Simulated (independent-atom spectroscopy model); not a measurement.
# YWBrO₄: ion backscattering

Material: YWBrO₄, density 5.3 g/cm³ (from a DFT-relaxed cell). Simulated ion backscattering from a thin film (Rutherford cross sections with L'Ecuyer screening, mean atomic weights, no energy loss or resonances); ideal resolution, and atoms about as light as the ion give no peak.

Conditions: 1 MeV ⁴He ions, scattering angle 160°.

```tsv
energy (keV)	assignment	relative intensity	kinematic factor	cross section (b/sr)
371	O	4.3	0.3708	0.312
823	Br	22.7	0.8232	6.64
840	Y	28.2	0.8396	8.24
919	W	100.0	0.9190	29.2
```
